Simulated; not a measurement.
Given:

Cs$_{2}$KYCl$_{6}$:
```cif
data_Cl6Cs2KY
_chemical_formula_sum 'K1 Cs2 Y1 Cl6'
_space_group_name_H-M_alt 'P 1'
_space_group_IT_number 1
_cell_length_a 7.65285
_cell_length_b 7.65285
_cell_length_c 7.65285
_cell_angle_alpha 60.000
_cell_angle_beta 60.000
_cell_angle_gamma 60.000
loop_
_space_group_symop_operation_xyz
  'x, y, z'
loop_
_atom_site_label
_atom_site_type_symbol
_atom_site_fract_x
_atom_site_fract_y
_atom_site_fract_z
_atom_site_occupancy
K1 K 0.50000 0.50000 0.50000 1
Cs1 Cs 0.75000 0.75000 0.75000 1
Cs2 Cs 0.25000 0.25000 0.25000 1
Y1 Y 0.00000 0.00000 0.00000 1
Cl1 Cl 0.76251 0.23749 0.23749 1
Cl2 Cl 0.23749 0.76251 0.76251 1
Cl3 Cl 0.23749 0.76251 0.23749 1
Cl4 Cl 0.76251 0.23749 0.76251 1
Cl5 Cl 0.23749 0.23749 0.76251 1
Cl6 Cl 0.76251 0.76251 0.23749 1
```

This is the LDA-relaxed structure.

All from LDA in a plane-wave PAW code, unless another level is named. Give the Born charges (a third of the trace).

K +1.24, Cs +1.33, Y +3.38, Cl -1.21 e.

And the electronic dielectric constant ε∞ (DFPT)?

2.82.

Space group Fm-3m. The first step of the workflow began from a Materials Project structure, measured or hypothetical; the Crystallography Open Database copy checked does not list it. Its standing as an ambient phase is unchecked. Symmetry was held in the LDA relaxation. At this level the phase is dynamically unstable (imaginary phonons). No spin polarisation was allowed. Spin–orbit coupling is left out wherever it is not named.

Potentials: the later of the program's two PAW sets.
